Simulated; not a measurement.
**Settings compared: BeF₂**

The command:

```bash
dft run input.yaml --threads 1 --pin off --max-ram 2560MiB --backend cpu --events-out ev --progress --plain --runs-dir out
```

The input file (plane waves):

```yaml
crystal:
  lattice:
    - [2.482927, 4.300551, 0.0]
    - [-2.482927, 4.300551, 0.0]
    - [0.0, 0.0, 5.452304]
  atoms:
    - { symbol: Be, position: [0.5, 0.5, 0.0] }
    - { symbol: Be, position: [0.5, 0.0, 0.33333] }
    - { symbol: Be, position: [0.0, 0.5, 0.66667] }
    - { symbol: F, position: [0.211, 0.211, 0.5] }
    - { symbol: F, position: [0.789, 0.422, 0.83333] }
    - { symbol: F, position: [0.578, 0.211, 0.16667] }
    - { symbol: F, position: [0.789, 0.789, 0.5] }
    - { symbol: F, position: [0.211, 0.578, 0.83333] }
    - { symbol: F, position: [0.422, 0.789, 0.16667] }
  symmetry: { tolerance: 0.0003 }
kpoints:
  mp_grid: { grid: [4, 4, 4], shift: [0, 0, 0] }
magnetization:
  spin_polarized: false
scf:
  occupations: { method: fermi_dirac }
hamiltonian:
  pseudopotentials: { kind: paw }
  xc: pbe
basis:
  ecutwfc: 420
output:
  forces: true
  stress: true
  eigenvalues: true
```

Origin of the cell: a database entry, scaled a little.

The smearing width isn't typed, so it takes its default of 0.1 eV.

Output of this run (shortened):

```
Warning: the atoms were moved onto the symmetric positions of the space group found under crystal.symmetry.tolerance 3.0e-4 (fractional; no operation is sought that the atoms, as they stand i […]
Pseudopotentials: kind: paw
Pseudopotential: Be, paw, valence charge 2, recommended cutoff 420 eV (normal), Be.paw
Pseudopotential: F, paw, valence charge 7, recommended cutoff 420 eV (normal), F.paw
Functional definition: PBE
  exchange = pbe_x(kappa = kappa, mu = beta*pi^2/3)
  correlation = pbe_c(beta = beta)
Crystal: 9 atoms, lattice volume = 116.439 Å³
Basis set: ecut = 420 eV, 2293 PW (Γ), exchange–correlation on 72×72×80 points (8 copies of the dense FFT grid, shifted against one another)
Bands: 33, of which v1, the nominal top of the filled ones, is band 24 counted from 1 (23 counted from 0)
Symmetry: 12 space group operations
Space group: P6222 (ITA 180), of the structure as read, at distance tolerance 1.5e-3 Å
[… 5 lines left out …]
Initial density: superposition of atomic densities (neutral atoms: chi_scale 0, normalization atom), corrected by the library's trained network
Functional: x = pbe(κ = 0.804, μ = 0.219515), c = pbe(β = 0.066725)
SCF iter   1: F=—  HF=-5141.092927 eV  Δρ=7.00e-4  dr2=1.71e-4  defer=10
SCF iter   2: F=—  HF=-5141.093989 eV  Δρ=4.82e-4  dr2=1.17e-4  defer=14
SCF iter   3: F=—  HF=-5141.093979 eV  Δρ=1.83e-4  dr2=1.03e-5  defer=6
SCF iter   4: F=—  HF=-5141.093981 eV  Δρ=6.80e-5  dr2=2.64e-6  defer=6
SCF iter   5: F=-5141.093980 eV  HF=-5141.093980 eV  Δρ=1.08e-5  dr2=7.66e-8  defer=6
SCF iter   6: F=-5141.093980 eV  HF=-5141.093980 eV  Δρ=6.76e-7  dr2=7.34e-10
SCF 1 converged in 6 iterations: F = -5141.093980 eV  dr2 = 7.34e-10
SCF converged after 6 iterations
Free energy (F): -5141.093980 eV
Harris-Foulkes:  -5141.093980 eV  (|F-HF|=5.92e-10)
Internal energy: -5141.093980 eV  (E = F + TS)
E sigma→0 (E₀):  -5141.093980 eV
Fermi energy:    1.671087 eV
--- Per-component energies (eV) ---
  E_band       = -431.519276
  E_kinetic    = 1301.811396
  E_local      = -4494.814693  (includes V_loc(G=0)·N_el)
  E_nonlocal   = 454.657921
  E_hartree    = 1691.661810
  E_xc         = -535.549299
  E_vxc        = -672.525990  (∫ρ·V_xc dr)
  E_paw        = -1384.618014  (= ΣΔE_a)
  E_vpaw       = -403.983935  (= ΣTr[D̂ρ^β])
  E_aug_tail   = 0.012655  (compensation charges beyond the density's cutoff)
  E_ewald      = -2174.255756
  E_smearing   = -0.000000  (= −TS)
  Σ components = -5141.093980   (vs F -5141.093980, Δ=0.00e0)
--- Forces (eV/Å), atoms counted from 1 ---
  atom   1  Be    -0.000000     0.000000    -0.000000
  atom   2  Be    -0.000000     0.000000     0.000000
  atom   3  Be     0.000000     0.000000     0.000000
  atom   4  F      0.000000     0.035358    -0.000000
  atom   5  F     -0.030621     0.017679     0.000000
  atom   6  F     -0.030621    -0.017679     0.000000
  atom   7  F     -0.000000    -0.035358    -0.000000
  atom   8  F      0.030621    -0.017679    -0.000000
  atom   9  F      0.030621     0.017679    -0.000000
  max |Σ_I F_I| component: 1.39e-17 eV/Å
--- Stress (GPa, compression-positive) ---
       -1.853292       0.000000       0.000000
        0.000000      -1.853292       0.000000
        0.000000      -0.000000      -2.027854
  P = ⅓ Tr σ = -1.9115 GPa (-19.115 kbar)
```

The same input was run again with these changes:

1. `scf.n_extra_bands` default → 16
2. `scf.eigensolver.kind` default → davidson; `basis.precision` default → f64; `kpoints.mp_grid.shift` [0, 0, 0] → [0.5, 0.5, 0.5]
3. `scf.initial_density.chi_scale` default → 0.3
4. `basis.ecutwfc` 420 → 30; `scf.max_iter` default → 60

| run | end | SCF iterations | P (GPa) | max force component (eV/Å) | gap on mesh (eV) | moment (μB) | ΔE(σ→0) (meV/atom) |
| --- | --- | --- | --- | --- | --- | --- | --- |
| base | converged | 6 | -1.91 | 0.035 | 8.01 | – | 0 |
| 1 | converged | 6 | -1.91 | 0.035 | 8.01 | – | 0.00 |
| 2 | converged | 6 | -1.91 | 0.035 | 8.32 | – | 0.00 |
| 3 | converged | 7 | -1.91 | 0.035 | 8.01 | – | 0.00 |
| 4 | converged | 9 | -614.64 | 23.934 | none | – | 192363.76 |

Energies are compared only where functional, datasets, charge and starting cell are the same.

Not properties of the system: run 4 (a cutoff far too low).

Run 2: the k mesh keeps only part of the crystal's symmetry.

Time of the base run: 4 s on 1 thread of Arm Neoverse V1 (shared host), peak memory 0.3 GiB, from the program's own first density.
